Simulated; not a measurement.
Cr3GeN (anti-perovskite, space group No. 221) under volume change, PBE in a plane-wave PAW code, scaled uniformly.

```
V (Å³/atom)  E − E(relaxed) (meV/atom)  P (GPa)
-----------  -------------------------  -------
10.118                            80.9    28.20
10.451                            33.9    17.23
10.785                             8.0     7.92
11.118                             0.0     0.02
11.452                             ___      ___
11.785                             ___      ___
12.119                            58.0   -17.17
```

**Question.** Some entries are withheld; supply them.

**Answer.** 
- 11.785, E − E(relaxed) (meV/atom): 27.1
- 11.785, P (GPa): -12.37
- 11.452, E − E(relaxed) (meV/atom): 7.1
- 11.452, P (GPa): -6.69

**Question.** What does a third-order Birch–Murnaghan fit give for V₀, B₀ and B′?

**Answer.** V₀ = 11.12 Å³/atom, B₀ = 242 GPa, B′ = 4.5.

Space group Pm-3m (anti-perovskite). The cell is a constructed one: a structure type filled with these elements; neither database checked (COD, Materials Project) lists it. COD files the formula under space group No. 113. Its standing as an ambient phase is unchecked. The cell was relaxed with PBE under the symmetry of its start; its stability against distortions is not shown here. The workflow began spin-polarised and lost its moments.

Potentials: the earlier of the program's two PAW sets.
